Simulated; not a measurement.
## InSbO4: computed property card

InSbO$_{4}$:
```
InSbO4
1.0
   -2.93498     2.93498     3.90200
    2.93498    -2.93498     3.90200
    2.93498     2.93498    -3.90200
In Sb O
1 1 4
Cartesian
  2.93498   0.00000   1.95100
  0.00000   0.00000   0.00000
  1.34670   0.84165   0.99065
  0.84165   4.52326  -0.99065
  1.58828   2.09334   4.89265
  2.09334  -1.58828   2.91136
```

Space group I-4 (No. 82); conventional cell a = 5.8700 Å, b = 5.8700 Å, c = 7.8040 Å, α = 90.00°, β = 90.00°, γ = 90.00°.

Method: r²SCAN (plane waves, PAW). Geometry: relaxed at this level of theory. Other levels are named where they apply.

Cell and energy:

```json
{
 "volume_per_atom": "22.41 Å³",
 "density": "3.71 g/cm³",
 "Formation energy from the elements (no fitted shifts)": "-1.28 eV/atom"
}
```

Electronic structure:

```json
{
 "band_gap": "2.92 eV (indirect)",
 "valence_band_maximum": "at N",
 "conduction_band_minimum": "at Γ",
 "smallest_direct_gap_on_the_standard_path": "2.97 eV",
 "electron_effective_mass": "0.47, 0.52, 0.52 mₑ (principal values)",
 "hole_effective_mass": "3.1, 4.2, 7.5 mₑ (principal values)"
}
```

The start of the workflow was typed in or built on a structure type; neither database checked (COD, Materials Project) lists it. Whether it is the stable phase at ambient conditions was not checked. The cell was relaxed with r²SCAN under the symmetry of its start; whether a distortion lowers the energy is not shown. The volume moved by 22 % from the start of the relaxation. The references are the lowest solids computed at this level, not always the standard phases (solids in place of the gases). Scalar-relativistic: spin–orbit coupling is off unless named, which matters more the heavier the elements.

Potentials: the earlier of the program's two PAW sets. The files were generated under PBE; for other functionals the program regenerates the frozen cores, and for LDA and PBEsol the local potential too.
